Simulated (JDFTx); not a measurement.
An input for JDFTx (a modified build) (Ti(0001), linear PCM (GLSSA13), water, 0.5 M NaF; bohr, hartree) and the course of its log:

```
lattice \
  8.6310780508 -4.3155390159 0.0000000000 \
  0.0000000000 7.4747328466 0.0000000000 \
  0.0000000000 0.0000000000 41.0070569044
coords-type Lattice
ion Ti 0.0000000000 0.0000000000 -0.1240965344 0
ion Ti 0.6666666667 0.3333333333 -0.0651207370 0
ion Ti 0.3333333333 0.6666666667 -0.0651207370 0
ion Ti 0.0000000000 0.0000000000 0.0000000000 0
ion Ti 0.6666666667 0.3333333333 0.0651207370 0
ion Ti 0.3333333333 0.6666666667 0.0651207370 0
ion Ti 0.0000000000 0.0000000000 0.1240965344 0
ion-species pseudo/ti_pbe_v1.4.upf
elec-cutoff 20 100
elec-ex-corr gga-PBE
coulomb-interaction Slab 001
coulomb-truncation-embed 0 0 0
kpoint-folding 6 6 1
elec-smearing Fermi 0.01
elec-n-bands 56
electronic-scf nIterations 100 energyDiffThreshold 1e-08
fluid LinearPCM
pcm-variant GLSSA13
fluid-solvent H2O
fluid-cation Na+ 0.5
fluid-anion F- 0.5
fluid-minimize nIterations 400 knormThreshold 1e-11
wavefunction read vac.wfns
elec-initial-eigenvals vac.eigenvals
dump-name f0.$VAR
dump End State Ecomponents EigStats BandEigs Forces ElecDensity IonicPositions Fillings Kpoints Dtot FluidDebug BoundCharge FluidDensity
```

```
[one cycle in 5 is shown, and the last three; fluid-solver lines are left out]
	FillingsUpdate:  mu: -0.112840815  nElectrons: 84.000000
SCF: Cycle:  0   F: -408.103653908130866   dF: +6.436e-03   |Residual|: 4.674e-02   |deigs|: 5.326e-04
	FillingsUpdate:  mu: -0.075012694  nElectrons: 84.000000
SCF: Cycle:  5   F: -408.124396928421163   dF: -5.232e-03   |Residual|: 3.136e-02   |deigs|: 1.436e-02
	FillingsUpdate:  mu: -0.069172738  nElectrons: 84.000000
SCF: Cycle: 10   F: -408.131555930443767   dF: -8.739e-04   |Residual|: 8.912e-03   |deigs|: 8.868e-03
	FillingsUpdate:  mu: -0.061673223  nElectrons: 84.000000
SCF: Cycle: 15   F: -408.132227166376310   dF: -6.902e-05   |Residual|: 8.443e-03   |deigs|: 1.216e-03
	FillingsUpdate:  mu: -0.062896454  nElectrons: 84.000000
SCF: Cycle: 20   F: -408.132280026457181   dF: -3.701e-04   |Residual|: 5.946e-03   |deigs|: 1.370e-03
	FillingsUpdate:  mu: -0.060996223  nElectrons: 84.000000
SCF: Cycle: 25   F: -408.132593992002171   dF: -5.852e-05   |Residual|: 2.882e-03   |deigs|: 5.086e-04
	FillingsUpdate:  mu: -0.059205721  nElectrons: 84.000000
SCF: Cycle: 30   F: -408.132921104165689   dF: -2.136e-04   |Residual|: 2.022e-03   |deigs|: 1.199e-03
	FillingsUpdate:  mu: -0.061975930  nElectrons: 84.000000
SCF: Cycle: 35   F: -408.132454065062518   dF: +2.012e-04   |Residual|: 3.974e-03   |deigs|: 1.577e-03
	FillingsUpdate:  mu: -0.060447104  nElectrons: 84.000000
SCF: Cycle: 40   F: -408.132641384345732   dF: +8.932e-05   |Residual|: 3.001e-03   |deigs|: 4.573e-04
	FillingsUpdate:  mu: -0.059942990  nElectrons: 84.000000
SCF: Cycle: 45   F: -408.132682203134607   dF: +1.067e-05   |Residual|: 2.021e-03   |deigs|: 1.207e-04
	FillingsUpdate:  mu: -0.058571315  nElectrons: 84.000000
SCF: Cycle: 50   F: -408.133077644078355   dF: +6.937e-04   |Residual|: 4.308e-03   |deigs|: 1.740e-03
	FillingsUpdate:  mu: -0.063777356  nElectrons: 84.000000
SCF: Cycle: 55   F: -408.132023429345850   dF: +5.650e-04   |Residual|: 8.406e-03   |deigs|: 3.245e-03
	FillingsUpdate:  mu: -0.059672123  nElectrons: 84.000000
SCF: Cycle: 60   F: -408.132829512215778   dF: -2.253e-04   |Residual|: 2.895e-03   |deigs|: 1.254e-03
	FillingsUpdate:  mu: -0.061368613  nElectrons: 84.000000
SCF: Cycle: 65   F: -408.132560438309497   dF: -1.270e-05   |Residual|: 3.424e-03   |deigs|: 1.484e-04
	FillingsUpdate:  mu: -0.055963747  nElectrons: 84.000000
SCF: Cycle: 70   F: -408.134508422874831   dF: -1.729e-03   |Residual|: 5.770e-03   |deigs|: 3.591e-03
	FillingsUpdate:  mu: -0.060612673  nElectrons: 84.000000
SCF: Cycle: 75   F: -408.132433634186043   dF: -5.927e-04   |Residual|: 6.237e-03   |deigs|: 1.786e-03
	FillingsUpdate:  mu: -0.058823021  nElectrons: 84.000000
SCF: Cycle: 80   F: -408.132952376134824   dF: +4.503e-04   |Residual|: 4.983e-03   |deigs|: 1.134e-03
	FillingsUpdate:  mu: -0.060096150  nElectrons: 84.000000
SCF: Cycle: 85   F: -408.132641184936688   dF: +1.241e-03   |Residual|: 4.718e-03   |deigs|: 3.021e-03
	FillingsUpdate:  mu: -0.043320107  nElectrons: 84.000000
SCF: Cycle: 90   F: -408.130275480136788   dF: +5.626e-03   |Residual|: 2.329e-02   |deigs|: 5.149e-03
	FillingsUpdate:  mu: -0.055410261  nElectrons: 84.000000
SCF: Cycle: 95   F: -408.134661027057291   dF: +1.138e-03   |Residual|: 1.092e-02   |deigs|: 5.038e-03
	FillingsUpdate:  mu: -0.059489690  nElectrons: 84.000000
SCF: Cycle: 97   F: -408.132597837644198   dF: +2.863e-03   |Residual|: 7.450e-03   |deigs|: 6.327e-03
	FillingsUpdate:  mu: -0.057849903  nElectrons: 84.000000
SCF: Cycle: 98   F: -408.133232114878012   dF: -6.343e-04   |Residual|: 6.645e-03   |deigs|: 1.642e-03
	FillingsUpdate:  mu: -0.059662639  nElectrons: 84.000000
SCF: Cycle: 99   F: -408.132578988431931   dF: +6.531e-04   |Residual|: 7.172e-03   |deigs|: 1.787e-03
SCF: None of the convergence criteria satisfied after 100 iterations.
IonicMinimize: Iter:   0  F: -408.132578988431931  |grad|_K:  0.000e+00
IonicMinimize: Converged (|grad|_K<1.000000e-04).
```

This run gave no converged result. The electronic loop ended without meeting its threshold, so the last energy, levels and forces aren't results.
